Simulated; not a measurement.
Sc:
```xyz
2
Lattice="0.0000 3.2428 3.2428 3.2428 0.0000 3.2428 3.2428 3.2428 0.0000" Properties=species:S:1:pos:R:3 pbc="T T T"
Sc     0.0000     0.0000     0.0000
Sc     1.6214     1.6214     1.6214
```

Relaxed with PBE. Special points in fractions of this cell's reciprocal vectors: Γ (0.000, 0.000, 0.000); X (0.500, 0.000, 0.500); U (0.625, 0.250, 0.625); K (0.375, 0.375, 0.750); L (0.500, 0.500, 0.500); W (0.500, 0.250, 0.750).

Problem. List the band energies nearest the Fermi level at these points for plane-wave PAW PBE.

Solution. In eV from the Fermi level; about four levels below and three above (degenerate sets whole), none deeper than 8.9 eV; points with the same levels are listed once.

| k | below | above |
|---|---|---|
| Γ | -4.08 | 0.01 0.01 0.22 0.22 0.22 |
| X | -1.03 -1.03 -0.23 -0.23 | 0.45 0.45 1.65 1.65 |
| U | -1.03 -0.81 -0.59 | 0.02 0.22 0.86 |
| L | -1.85 -0.98 -0.03 -0.03 | 0.34 0.34 0.41 |
| W | -0.91 -0.91 -0.27 -0.27 | 0.82 0.82 0.92 0.92 |

Space group Fd-3m (diamond). The start of the workflow was typed in or built on a structure type; neither database checked (COD, Materials Project) lists it. It is not the phase usual at ambient conditions (space group No. 194). The cell was relaxed with PBE under the symmetry of its start; its stability against distortions is not shown here. No spin polarisation was allowed.

Potentials: the earlier of the program's two PAW sets.
